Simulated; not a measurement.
A starting guess for Ti$_{3}$Al:

```xyz
8
Lattice="5.7680 0.0000 0.0000 -2.8840 4.9953 0.0000 0.0000 0.0000 4.6424" Properties=species:S:1:pos:R:3 pbc="T T T"
Al     0.0000     3.3302     1.1606
Al     2.8840     1.6651     3.4818
Ti     2.8840     3.3268     1.1606
Ti    -1.4391     4.1610     3.4818
Ti     1.4449     0.8342     1.1606
Ti     0.0000     1.6684     3.4818
Ti     4.3231     0.8342     1.1606
Ti     1.4391     4.1610     3.4818
```

Problem. What pressure and largest force component does plane-wave PAW PBE find here?

Solution. -0.1 GPa and 0.31 eV/Å.

Problem. Cell and atoms are relaxed under the start's symmetry. What changes?

Solution. The volume shrinks by 0.2 % and the energy changes by -3 meV/atom; space group P6_3/mmc. Structure at the end of this first relaxation, on a 7×7×7 k-mesh:
```xyz
8
Lattice="5.7561 0.0000 0.0000 -2.8780 4.9849 0.0000 0.0000 0.0000 4.6538" Properties=species:S:1:pos:R:3 pbc="T T T"
Al     0.0000     3.3233     1.1634
Al     2.8780     1.6616     3.4903
Ti     2.8780     3.2929     1.1634
Ti    -1.4127     4.1389     3.4903
Ti     1.4653     0.8460     1.1634
Ti     0.0000     1.6920     3.4903
Ti     4.2908     0.8460     1.1634
Ti     1.4127     4.1389     3.4903
```

The PBE relaxation kept the symmetry of its start. No spin polarisation was allowed.

Potentials: the later of the program's two PAW sets.
